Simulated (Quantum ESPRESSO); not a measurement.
## Electric field gradients in Cs2HfF6

```yaml
crystal:
  lattice:
    - [6.36074, 0.00000, 0.00000]
    - [-3.18037, 5.50856, 0.00000]
    - [0.00000, 0.00000, 4.97032]
  atoms:
    - { symbol: Cs, position: [0.33333, 0.66667, 0.69548] }
    - { symbol: Cs, position: [0.66667, 0.33333, 0.30452] }
    - { symbol: Hf, position: [0.00000, 0.00000, 0.00000] }
    - { symbol: F, position: [0.84893, 0.15107, 0.77847] }
    - { symbol: F, position: [0.15107, 0.84893, 0.22153] }
    - { symbol: F, position: [0.84893, 0.69786, 0.77847] }
    - { symbol: F, position: [0.15107, 0.30214, 0.22153] }
    - { symbol: F, position: [0.30214, 0.15107, 0.77847] }
    - { symbol: F, position: [0.69786, 0.84893, 0.22153] }
```
Geometry: a computed entry of the Materials Project; it was not checked against measured cells. It is Cs2HfF6 in P-3m1; whether this form has been observed was not checked. Stability against distortions was not tested. Forces on the atoms reach 0.17 eV/Å at this level. The run has no spin polarisation.

Principal values are ordered |Vxx| ≤ |Vyy| ≤ |Vzz|, η = (Vxx − Vyy)/Vzz, and C_Q = eQVzz/h is given by its size. Cores are frozen. Against all-electron runs on small test molecules, this scheme's |Vzz| missed by −6 to +4 % (−29 % in KF) on F. Cs, Hf had no test against all-electron runs. Spin–orbit coupling is left out, a limit on Cs, Hf. Static lattice: thermal averaging is not included.

Quadrupole moments taken as inputs (sizes, barn, from the tables of PySCF and pymatgen): ¹³³Cs 0.00343, ¹⁷⁷Hf 3.37.

### Question
What do the calculations give at each independent site (field gradients by a PBE PAW density (pw.x of a modified build of Quantum ESPRESSO, JTH datasets) with the all-electron reconstruction of Petrilli and co-workers, 22.5 Ha, k-mesh 4×4×5 through Γ)?

### Answer
| site | site symmetry | Vzz (a.u.) | η_Q | ∣C_Q∣ (MHz) |
|---|---|---|---|---|
| Cs (atoms 1, 2) | 3m | -0.078 | 0.00 | 0.063 (¹³³Cs) |
| Hf (atom 3) | -3m | 0.916 | 0.00 | 725 (¹⁷⁷Hf) |
| F (atoms 4, 5, 6, 7, 8, 9) | m | 0.259 | 0.30 | – |
